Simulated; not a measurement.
## Relaxing Na16N

These are results of DFT PBE, scalar-relativistic, plane waves, PAW, not measurements. (420 eV cutoff, 4×4×2 k-mesh, Gaussian smearing of 0.10 eV, no spin polarisation)

What was changed: N interstitial, charge +0, atoms relaxed.

A cell with an odd number of electrons and no spin polarisation is a metal by construction and may be lower with spin.


Spin polarisation was left out.

Command:

```bash
dft run input.yaml --threads 4 --pin off --max-ram 8192MiB --backend cpu --events-out ev --progress --plain --runs-dir out
```

Input:

```yaml
crystal:
  lattice:
    - [-7.5054748104, 0.0, 0.0]
    - [3.7527374052, -6.4999318533, 0.0]
    - [0.0, 0.0, 12.1426246058]
  atoms:
    - { symbol: Na, position: [0.5, 0.5, 0.0] }
    - { symbol: Na, position: [0.5, 1.0, 0.0] }
    - { symbol: Na, position: [1.0, 0.5, 0.0] }
    - { symbol: Na, position: [1.0, 1.0, 0.0] }
    - { symbol: Na, position: [0.3333333333, 0.1666666667, 0.25] }
    - { symbol: Na, position: [0.3333333333, 0.6666666667, 0.25] }
    - { symbol: Na, position: [0.8333333333, 0.1666666667, 0.25] }
    - { symbol: Na, position: [0.8333333333, 0.6666666667, 0.25] }
    - { symbol: Na, position: [0.5, 0.5, 0.5] }
    - { symbol: Na, position: [0.5, 0.0, 0.5] }
    - { symbol: Na, position: [1.0, 0.5, 0.5] }
    - { symbol: Na, position: [1.0, 0.0, 0.5] }
    - { symbol: Na, position: [0.1666666667, 0.3333333333, 0.75] }
    - { symbol: Na, position: [0.1666666667, 0.8333333333, 0.75] }
    - { symbol: Na, position: [0.6666666667, 0.3333333333, 0.75] }
    - { symbol: Na, position: [0.6666666667, 0.8333333333, 0.75] }
    - { symbol: "N", position: [0.8358713812, 0.6752628719, 0.6329609314] }
basis:
  ecutwfc: 420
  xc_grid: 2
kpoints:
  mp_grid: { grid: [4, 4, 2], shift: [0.0, 0.0, 0.0] }
hamiltonian:
  xc: pbe
scf:
  occupations: { method: gaussian, width: 0.1 }
output:
  forces: true
  stress: false
  eigenvalues: true
  write_density: true
  write_potential: true
  elf: true
  volumetric_format: npy
relax:
  adjacent_minimum: "off"
  f_tol: 0.02
  max_steps: 60
```

F is the free energy.

Steps:

```csv
step,F − F(1) (eV),largest force component (eV/Å)
1,0.0000,0.540
2,-0.5183,0.271
3,-0.5661,0.308
4,-0.6375,0.018
5,-0.6375,0.019
```

Relaxed structure:

```xyz
17
Lattice="-7.5055 0.0000 0.0000 3.7527 -6.4999 0.0000 0.0000 0.0000 12.1426" Properties=species:S:1:pos:R:3 pbc="T T T"
Na   -1.8770   -3.2540    0.0563
Na    0.0009   -6.5038   -0.1834
Na   -5.6271   -3.2539    0.0562
Na   -3.7519   -6.5005    0.0572
Na   -1.8751   -1.0869    3.0834
Na    0.0007   -4.3357    3.0827
Na   -5.6291   -1.0869    3.0832
Na   -3.7521   -4.3364    2.9854
Na   -2.0649   -3.3626    6.2190
Na   -3.7522   -0.0029    6.0370
Na   -5.4389   -3.3628    6.2192
Na   -7.5048    0.2142    6.2193
Na    0.0006   -2.1679    9.2221
Na    2.0742   -5.3057    8.9433
Na   -3.7519   -2.3992    8.9432
Na   -2.0721   -5.3059    8.9432
N    -3.7518   -4.3378    7.5739
```

The run converged. The run took 2.5 min on 4 threads of Arm Neoverse V1 (shared host), peak memory 1.8 GiB.